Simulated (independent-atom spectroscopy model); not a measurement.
## Angle-resolved photoemission from 0.8 nm C on SiO₂

Model calculation of the angle-resolved photoelectron peak ratio of a uniform film on a substrate, with effective attenuation lengths from TPP-2M inelastic mean free paths (nominal band gaps) corrected for elastic scattering by the single-scattering albedo, Dirac-Hartree-Slater cross sections, magic-angle geometry in the dipole approximation. Angles are from the surface normal. Film C (2.1 g/cm³) on SiO₂ (2.2 g/cm³), photon energy 1486.7 eV, peaks C 1s (film) and O 1s (substrate).

Attenuation lengths: 2.89 nm for the film peak in the film, 2.38 nm for the substrate peak in the film and 2.59 nm in the substrate.

The ratio is R = R∞·[1 − exp(−d/(L_f cos θ))]/exp(−d/(L_s cos θ)), with L_f and L_s the first two lengths and R∞ = 0.9045 the ratio of the bulk signals, which holds the third.

```tsv
emission angle (°)	film/substrate ratio
0	0.306
10	0.312
20	0.330
30	0.365
40	0.426
45	0.472
50	0.535
55	0.623
```
